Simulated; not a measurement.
All-electron runs on Fe

System: Fe in a typed cell, space group Cmcm, 2 atoms, 11.37 Å³ an atom.

```
Fe
1.0
    -1.41650    1.41650    1.41650
     1.41650   -1.41650    1.41650
     2.83300    2.83300   -2.83300
Fe
2
Direct
  0.97529 0.97529 0.75000
  0.02471 0.02471 0.25000
```

DFT with all electrons, LAPW (development build of 0.2); PBE, scalar-relativistic, point nuclei, basis target 0.25 meV an atom. Sampling: 8×8×4 Γ-centred k-points, Fermi–Dirac smearing of 0.1 eV. Collinear spin, started from 2.2, 2.2 μB on the atoms as listed. The k mesh is on the coarse side. A lower state of the open shells, or another order of moments, may exist. Atoms are numbered as listed.

(1) What forces and stress does this run give? Where do the moments end?

(2) The same cell and mesh with Dirac core shells (Fe 2p) and a basis target of 0.025 meV: how does the result move from the first run?

Results:

(1) 
Forces in eV/Å:
```
Fe1  0.000  0.000  0.598
Fe2  0.000  0.000 -0.598
```

Pressure -0.78 GPa; stress xx yy zz yz xz xy (GPa, compression positive): -0.57 -0.57 -1.18 0.00 0.00 0.52.

Absolute spin moment 4.39 μB a cell, net 4.15; in the spheres Fe1 2.13, Fe2 2.13.

(2) The pressure goes from -0.78 to -0.77 GPa (+0.004), and the forces stay within 0.001 eV/Å. Absolute spin moment 4.39 μB a cell, net 4.15; in the spheres Fe1 2.13, Fe2 2.13.

Timing: of two timed runs behind this (PBE single point; inputs of 2 atoms), the shorter took 32 s of wall time and the longer 59 s, on one thread (processor not recorded). Launch command: `dft run in.yaml --backend cpu --pin off --plain --threads 1 --events-out e.ndjson --runs-dir o`. The hosts were shared with other jobs.
